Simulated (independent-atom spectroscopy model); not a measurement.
Model calculation of the specular X-ray reflectivity by Parratt recursion with Névot-Croce roughness and Henke factors; no beam divergence or background; θ is the grazing angle of incidence, not 2θ. Photon energy 17479.3 eV (λ = 0.7093 Å).

Question: A film of HfN lies on Si (density 2.33 g/cm³, roughness 0.68 nm). What thickness, density and surface roughness give this curve?

(θ (°), log₁₀ R): (0.060, -0.02), (0.070, -0.02), (0.080, -0.03), (0.090, -0.03), (0.100, -0.04), (0.110, -0.04), (0.120, -0.05), (0.130, -0.05), (0.140, -0.06), (0.150, -0.07), (0.160, -0.08), (0.170, -0.09), (0.180, -0.10), (0.190, -0.12), (0.200, -0.15), (0.210, -0.21), (0.220, -0.33), (0.230, -0.57), (0.240, -0.70), (0.250, -1.05), (0.260, -1.03), (0.270, -1.05), (0.280, -1.43), (0.290, -1.59), (0.300, -1.35), (0.310, -1.42), (0.320, -1.83), (0.330, -2.09), (0.340, -1.75), (0.350, -1.67), (0.360, -1.91), (0.370, -2.44), (0.380, -2.36), (0.390, -2.02), (0.400, -1.99), (0.410, -2.26), (0.420, -2.82), (0.430, -2.71), (0.440, -2.34), (0.450, -2.28)

Answer: The curve was made with thickness 33.8 nm, density 13.44 g/cm³ and roughness 0.62 nm. In a fit the fringe spacing fixes the thickness, the fringe contrast, and the critical angle where the film's is the higher one, the density, and the decay at high angle the roughness.
